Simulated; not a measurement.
KAcSe2 in the NaFeO2-type structure: what the numbers say

Level of theory: DFT, PBEsol, scalar-relativistic, no spin polarisation; plane waves to 600 eV with PAW datasets, Γ-centred 6×6×6 mesh, 0.05 eV Gaussian smearing. The datasets are the program's generated set soft_2.

The cell came from substitution into a structure type; whether the compound takes it is for experiment to say.

The relaxed structure (symmetry read at 0.01 Å). It takes space group R-3m (No. 166, trigonal). The conventional cell has a = 4.523 Å, b = 4.523 Å, c = 22.704 Å, α = 90.00°, β = 90.00°, γ = 120.00°. Around K (site symmetry -3m) lie 6 Se at 3.36 Å. Ac (site symmetry -3m) is surrounded by 6 Se at 3.10 Å. Around Se (site symmetry 3m) lie 3 Ac at 3.10 Å and 3 K at 3.36 Å. (Neighbours are counted to 15 % beyond the shortest distance.)

Question: Should it be a metal or an insulator?

Answer: Formal charges K⁺, Ac³⁺, Se²⁻ balance and leave closed shells on every ion, so a band insulator is expected, and the gap is 2.38 eV.

Question: What kind of gap is it?

Answer: It is indirect: 2.38 eV, against 2.60 eV for the smallest direct gap. Within 0.6 eV of the edges the projected states are 87 % Se 4p at the top of the valence band and 78 % Ac 6d at the bottom of the conduction band. Crossing the gap moves an electron from the anion's filled p shell to the metal's empty orbitals, as in polar semiconductors.

Question: What fixes the bond lengths?

Answer: Shannon's ionic radii give a check on the bond lengths: K⁺ with 6 neighbours 1.38 Å + Se²⁻ 1.98 Å = 3.36 Å against a computed mean of 3.36 Å; Ac³⁺ with 6 neighbours 1.12 Å + Se²⁻ 1.98 Å = 3.10 Å against a computed mean of 3.10 Å. Sums and bonds agree within 3 %, so ion sizes set the bond lengths.

Question: How stiff is it, in energy terms?

Answer: B0·V0 = 30.6 GPa × 33.49 Å³ = 6.39 eV/atom sets the scale: near the minimum ΔE ≈ ½ B0 V0 x², with x = V/V0 − 1, and a pressure of 0.3 GPa squeezes the volume by about 1 %. At the ends of the curve: x = −3.9 % predicts 4.9 meV/atom and the run gives 5.3; x = +4.1 % predicts 5.4 meV/atom and the run gives 5.0. Compression costs more and expansion less than the parabola says, since the crystal stiffens as it shrinks; B0′ measures that.

All results together:

* Volume: 33.51 Å³/atom
* Band gap: 2.38 eV
* Smallest direct gap: 2.60 eV
* f electrons (orthogonalised atomic orbitals): Ac 0.50
* Formation energy from the elements (0 K, uncorrected): -1.78 eV/atom
* Bulk modulus (Birch–Murnaghan): 31 GPa
* Pressure derivative B0′: 4.8

Semilocal functionals underestimate band gaps, commonly by a third or more. Spin–orbit coupling, which matters for such heavy elements, is left out.

Wall times with 4 atoms in the input, where recorded: PBEsol fixed-volume relaxation (4 runs), 19 to 22 s each; PBEsol single point, 25 s. They ran on 4 threads of Arm Neoverse V1. Launch command: `dft run input.yaml --threads 4 --pin off --max-ram 4096MiB --backend cpu --events-out ev --progress --plain --runs-dir out`. Each time covers all that its run computed. The hosts were shared with other jobs. The program was a development build.
